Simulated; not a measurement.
## NiPt: settings compared

The input file (plane waves):

```yaml
crystal:
  lattice:
    - [3.85779, 0.0, 0.0]
    - [0.0, 3.85779, 0.0]
    - [0.0, 0.0, 3.70845]
  atoms:
    - { symbol: Ni, position: [0.0, 0.5, 0.5] }
    - { symbol: Ni, position: [0.5, 0.0, 0.5] }
    - { symbol: Pt, position: [0.0, 0.0, 0.0] }
    - { symbol: Pt, position: [0.5, 0.5, 0.0] }
  symmetry: { tolerance: 0.0003 }
kpoints:
  mp_grid: { grid: [5, 5, 5], shift: [0, 0, 0] }
magnetization:
  spin_polarized: false
scf:
  occupations: { method: fermi_dirac }
hamiltonian:
  pseudopotentials: { kind: paw }
  xc: r2scan
basis:
  ecutwfc: 500
output:
  forces: true
  stress: true
  eigenvalues: true
```

The command:

```bash
dft run input.yaml --threads 1 --pin off --max-ram 2560MiB --backend cpu --events-out ev --progress --plain --runs-dir out
```

Origin of the cell: a known structure type with other elements, at an estimated volume, so it need not be a known compound.

The smearing width isn't typed, so it takes its default of 0.1 eV.

Output of this run (shortened):

```
SCF iter   1: F=—  HF=-36764.230999 eV  Δρ=2.12e-2  dr2=1.52e-1  dr2_τ=7.93e-2  defer=11
SCF iter   2: F=—  HF=-36764.352895 eV  Δρ=1.63e-2  dr2=1.50e-1  dr2_τ=4.34e-3  defer=24
SCF iter   3: F=—  HF=-36764.346660 eV  Δρ=1.65e-2  dr2=1.02e-1  dr2_τ=4.06e-3  defer=24
SCF iter   4: F=—  HF=-36764.340352 eV  Δρ=6.02e-3  dr2=1.44e-2  dr2_τ=2.35e-4  defer=24
SCF iter   5: F=—  HF=-36764.339698 eV  Δρ=9.40e-4  dr2=4.00e-4  dr2_τ=1.97e-5  defer=24
SCF iter   6: F=—  HF=-36764.339919 eV  Δρ=9.79e-4  dr2=3.58e-4  dr2_τ=2.24e-6  defer=24
SCF iter   7: F=—  HF=-36764.339908 eV  Δρ=1.66e-4  dr2=1.09e-5  dr2_τ=2.32e-7  defer=24
SCF iter   8: F=—  HF=-36764.339907 eV  Δρ=4.92e-5  dr2=1.29e-6  dr2_τ=4.05e-8  defer=24
SCF iter   9: F=-36764.339908 eV  HF=-36764.339908 eV  Δρ=1.50e-5  dr2=7.89e-8  dr2_τ=5.53e-9
SCF 1 converged in 9 iterations: F = -36764.339908 eV  dr2 = 7.89e-8
SCF converged after 9 iterations
Free energy (F): -36764.339908 eV
Harris-Foulkes:  -36764.339908 eV  (|F-HF|=7.06e-8)
Internal energy: -36764.070253 eV  (E = F + TS)
E sigma→0 (E₀):  -36764.205080 eV
Entropy (-TS):   -0.269655 eV (-67.414 meV/atom)
Fermi energy:    19.361323 eV
--- Per-component energies (eV) ---
  E_band       = -979.404728
  E_kinetic    = 1835.645691
  E_local      = -10357.640298  (includes V_loc(G=0)·N_el)
  E_nonlocal   = 1693.603673
  E_hartree    = 4212.361289
  E_xc         = -655.027365
  E_vxc        = -904.409269  (∫ρ·V_xc dr)
  E_paw        = -22255.689658  (= ΣΔE_a)
  E_vpaw       = -1731.278746  (= ΣTr[D̂ρ^β])
  E_aug_tail   = 0.000778  (compensation charges beyond the density's cutoff)
  E_vtau       = 59.934650  (kinetic-family band-sum trace: ∫τ·v_τ [+ j·A + Jᵃ·Aᵃ] dr)
  E_ewald      = -11236.261237
  E_core_change = -1.063126  (= ΣΔE_core)
  E_smearing   = -0.269655  (= −TS)
  Σ components = -36764.339908   (vs F -36764.339908, Δ=0.00e0)
--- Forces (eV/Å), atoms counted from 1 ---
  atom   1  Ni     0.000000    -0.000000     0.000000
  atom   2  Ni     0.000000     0.000000     0.000000
  atom   3  Pt     0.000000     0.000000    -0.000000
  atom   4  Pt     0.000000     0.000000    -0.000000
  max |Σ_I F_I| component: 0.0 eV/Å
--- Stress (GPa, compression-positive) ---
      -11.530357      -0.000000       0.000000
        0.000000     -11.530357       0.000000
        0.000000       0.000000     -14.782396
  P = ⅓ Tr σ = -12.6144 GPa (-126.144 kbar)
```

The same input was run again with these changes:

1. `scf.occupations.method` fermi_dirac → cold; `scf.occupations.width` default → 0.1; `hamiltonian.dispersion` default → d3bjatm
2. `scf.occupations.method` fermi_dirac → gaussian; `scf.occupations.width` default → 0.025; `kpoints.mp_grid.grid` [5, 5, 5] → [4, 4, 4]
3. `kpoints.mp_grid.shift` [0, 0, 0] → [0.5, 0.5, 0.5]
4. `kpoints.mp_grid.shift` [0, 0, 0] → [0.5, 0.5, 0.5]; `scf.lower_state_search` default → standard

```csv
run,end,SCF iterations,P (GPa),max force component (eV/Å),moment (μB),ΔE(σ→0) (meV/atom)
base,converged,9,-12.61,0.000,–,0
1,converged,9,-14.33,0.000,–,–
2,converged,10,-13.13,0.000,–,40.63
3,converged,10,-12.75,0.000,–,8.09
4,converged,10,-12.75,0.000,–,8.09
```

Energies are compared only where functional, datasets, charge and starting cell are the same.

Not properties of the system: run 2 (too coarse or loose: `kpoints.mp_grid.grid` = [4, 4, 4]).

Caveats of the base run: no spin polarisation, so a magnetic state may lie lower; no spin-orbit coupling, though heavy elements are present; the k mesh is coarse if the cell is a metal.

The base run ran for 7.9 s on 1 thread of Arm Neoverse V1 (shared host), peak memory 0.46 GiB, from the program's own first density.
